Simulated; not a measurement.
A: NbAu2 (space group P6/mmm), a = b = 4.660 Å, c = 2.746 Å, α = β = 90.00°, γ = 120.00°
B: MoRu3 (space group P6_3/mmc), a = 5.4608 Å, b = 5.4608 Å, c = 4.3274 Å, α = 90.00°, β = 90.00°, γ = 120.00°
C: BaTiO₃ (tetragonal-perovskite type, space group P4mm), a = 3.9722 Å, b = 3.9722 Å, c = 4.1130 Å, α = 90.00°, β = 90.00°, γ = 90.00°
D: Os (hcp, Mg type), a = 2.738 Å, b = 2.738 Å, c = 4.316 Å, α = 90.00°, β = 90.00°, γ = 120.00°
E: WSi$_{2}$ (MoSi2 type, space group I4/mmm), a = 3.2115 Å, b = 3.2115 Å, c = 7.8041 Å, α = 90.00°, β = 90.00°, γ = 90.00°

Scan: energy against volume (even scaling of the relaxed cell, symmetry kept). All come from one method, each on a k mesh of its own. All were relaxed with their symmetry unable to fall. BaTiO3 is run without spin polarisation. MoRu3 is run without spin polarisation. NbAu2 is run without spin polarisation. Os is run without spin polarisation. Spin-orbit coupling is left out. This structure of MoRu3 comes from the Materials Project and wasn't matched to a measured cell, so whether it has been observed is unchecked. WSi2 is run without spin polarisation.

Task: Put the candidates in order of bulk modulus at fixed cell shape (fitted), lowest first, for r2SCAN (plane waves to 500 eV, PAW, scalar-relativistic).

Result: C (144 GPa), A (195 GPa), E (234 GPa), B (319 GPa), D (428 GPa)

(A scan under strain: stresses follow from slopes of the energy per volume, elastic moduli from its curvatures.)
